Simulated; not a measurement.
WN:
```
WN
1.0
    2.82283     0.00000     0.00000
   -1.41142     2.44464     0.00000
    0.00000     0.00000     5.75386
W N
2 2
Direct
  0.00000   0.00000   0.00000
  0.00000   0.00000   0.50000
  0.33333   0.66667   0.25000
  0.66667   0.33333   0.75000
```

Relaxed with PBEsol. Special points in fractions of this cell's reciprocal vectors: Γ (0.000, 0.000, 0.000); M (0.500, 0.000, 0.000); K (0.333, 0.333, 0.000); A (0.000, 0.000, 0.500); L (0.500, 0.000, 0.500); H (0.333, 0.333, 0.500).

List the band energies nearest the Fermi level at these points for plane-wave PAW PBEsol with spin–orbit coupling.

In eV from the Fermi level; about four levels below and three above (degenerate sets whole), none deeper than 8.9 eV; points with the same levels are listed once.

| k | below | above |
|---|---|---|
| Γ | -1.03 -1.03 -1.02 -1.02 | 1.02 1.02 1.98 1.98 |
| M | -3.74 -3.74 -3.62 -3.62 | 1.07 1.07 2.73 2.73 |
| K | -0.47 -0.47 -0.09 -0.09 | 0.78 0.78 3.21 3.21 |
| A | -0.38 -0.38 -0.38 -0.38 | 3.01 3.01 3.01 3.01 |
| L | -3.74 -3.74 -3.74 -3.74 | 2.59 2.59 2.59 2.59 |
| H | -2.00 -2.00 -1.92 -1.92 | 1.44 1.44 1.61 1.61 |

Space group P6_3/mmc (NiAs type). The start of the workflow was typed in or built on a structure type; neither database checked (COD, Materials Project) lists it. COD files the formula under space group No. 187, 225, so this cell is another polymorph or a model. Whether it is the stable phase at ambient conditions was not checked. The PBEsol relaxation kept the symmetry of its start; of distortions, only those at the zone centre were tested. The workflow began spin-polarised and lost its moments.

Potentials: the earlier of the program's two PAW sets. The files were generated under PBE; for other functionals the program regenerates the frozen cores, and for LDA and PBEsol the local potential too.
